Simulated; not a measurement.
# Two runs on HfB

The cell comes from COD entry 1511179, which wasn't checked; take it as a given geometry. The listed cell was then made from it by scaling, straining or moving an atom.

First run: DFT, r2SCAN, PAW with the program's default frozen-core files, scalar-relativistic.

Command: `dft run input.yaml --threads 1 --pin off --max-ram 2048MiB --backend cpu --events-out ev --progress --plain --runs-dir out` The run took about 41 s on 1 thread of a shared machine.

```yaml
crystal:
  lattice:
    - [0.0, 2.2628439111, 2.2628439111]
    - [2.2628439111, 0.0, 2.2628439111]
    - [2.2628439111, 2.2628439111, 0.0]
  atoms:
    - { symbol: Hf, position: [0.5, 0.5, 0.5] }
    - { symbol: B, position: [0.0, 0.0, 0.0] }
kpoints:
  mp_grid: { grid: [12, 12, 12] }
scf:
  occupations: { method: fermi_dirac, width: 0.05 }
hamiltonian:
  xc: r2scan
  pseudopotentials: { kind: paw }
output:
  forces: true
  stress: true
  efg: { contact_densities: true }
  write_density: true
  write_potential: true
  elf: true
  volumetric_format: npy
relax:
  f_tol: 0.005
  max_steps: 80
  cell: {}
```

Result: converged; relaxed volume 14.033 Å³/atom; 47 SCF iterations in all.

Spin polarisation is left out, and whether a magnetic state lies lower isn't shown here.

Spin–orbit coupling is left out, though it moves levels of the heavy atoms by tenths of an eV or more.

The input is then changed:

```diff
@@ -10,8 +10,9 @@
   mp_grid: { grid: [12, 12, 12] }
 scf:
-  occupations: { method: fermi_dirac, width: 0.05 }
+  occupations: { method: gaussian, width: 0.025 }
 hamiltonian:
   xc: r2scan
   pseudopotentials: { kind: paw }
+  dispersion: d3bjatm
 output:
   forces: true
@@ -26,3 +27,5 @@
   max_steps: 80
   cell: {}
+basis:
+  ecutwfc: "200 eV"
```

Problem. What does the second run give?

Solution. It converged; relaxed volume 13.347 Å³/atom; 163 SCF iterations in all.
